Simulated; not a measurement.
Consider the following.

Relaxed HgS (cinnabar type, space group P3_221):

```yaml
crystal:
  lattice:
    - [4.13867, 0.00000, 0.00000]
    - [-2.06933, 3.58419, 0.00000]
    - [0.00000, 0.00000, 9.40786]
  atoms:
    - { symbol: Hg, position: [0.71009, 0.00000, 0.66667] }
    - { symbol: Hg, position: [0.00000, 0.71009, 0.33333] }
    - { symbol: Hg, position: [0.28991, 0.28991, 0.00000] }
    - { symbol: S, position: [0.49985, 0.00000, 0.16667] }
    - { symbol: S, position: [0.00000, 0.49985, 0.83333] }
    - { symbol: S, position: [0.50015, 0.50015, 0.50000] }
```

Scan: atom 5 (S, nearest neighbour Hg at 2.387 Å; its periodic images, 4.1 Å or more away, move with it) is displaced along Cartesian x, direction (1.000, 0.000, 0.000) in Cartesian axes, by s. The other atoms stay.

All values below come from PBEsol (plane waves to 420 eV, PAW, scalar-relativistic). k mesh 8×8×3 (Γ-centred), Fermi-Dirac smearing 0.05 eV. Energies are smeared free energies. HgS was relaxed with its symmetry unable to fall. Spin-orbit coupling is left out, though Hg is heavy. ΔE is measured from the undisplaced structure.

The scan covers s from -0.720 to 0.720 Å in 11 points.

### Question
Is this a single well or a double well?

### Answer
A single well with its minimum at or next to zero displacement.

### Question
Is the energy the same for displacements of ±0.720 Å, and if not, which side lies higher?

### Answer
Not even: the positive side lies higher at ±0.720 Å. With its periodic images moving along, the atom's site symmetry in this cell is 2.

### Question
What force acts on the atom along the line at s = -0.720 Å?

### Answer
1.59 eV/Å.

### Question
What is the energy change at s = 0.720 Å?

### Answer
1759 meV/cell.

### Question
What is the force constant k = d²E/ds² of this move at s = 0?

### Answer
4.43 eV/Å².

(For displaced atoms, the force is minus the slope of the energy, and its curvature is a force constant, which sets phonon frequencies.)
